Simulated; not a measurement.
A plane-wave DFT run (scalar-relativistic PAW potentials unless the input names others): input and command.

```yaml
crystal:
  lattice:
    - [0.0, 4.7958459139, 4.7958459139]
    - [4.7958459139, 0.0, 4.7958459139]
    - [4.7958459139, 4.7958459139, 0.0]
  atoms:
    - { symbol: Cs, position: [0.0, 0.0, 0.0] }
    - { symbol: Na, position: [0.25, 0.25, 0.25] }
    - { symbol: Na, position: [0.75, 0.75, 0.75] }
    - { symbol: Na, position: [0.5, 0.5, 0.5] }
basis:
  ecutwfc: 420
kpoints:
  mp_grid: { grid: [8, 8, 8] }
hamiltonian:
  xc: pbe
scf:
  occupations: { method: gaussian, width: 0.1 }
  max_iter: many
output:
  forces: true
  eigenvalues: true
  stress: true
```

```bash
dft run input.yaml --threads 1 --pin off --max-ram 2560MiB --backend cpu --events-out ev --progress --plain --runs-dir out
```

Q: What will the program do with this input?

A: The program refuses it, because of a value of the wrong type (scf.max_iter: not typed → "many"). Without that key it is accepted.

Abridged log:
```
Error: YAML parse error: error: line 19 column 13: invalid u64
  --> <input>:19:13
   |
17 | scf:
18 |   occupations: { method: gaussian, width: 0.1 }
19 |   max_iter: many
   |             ^ invalid u64
20 | output:
21 |   forces: true
   |
```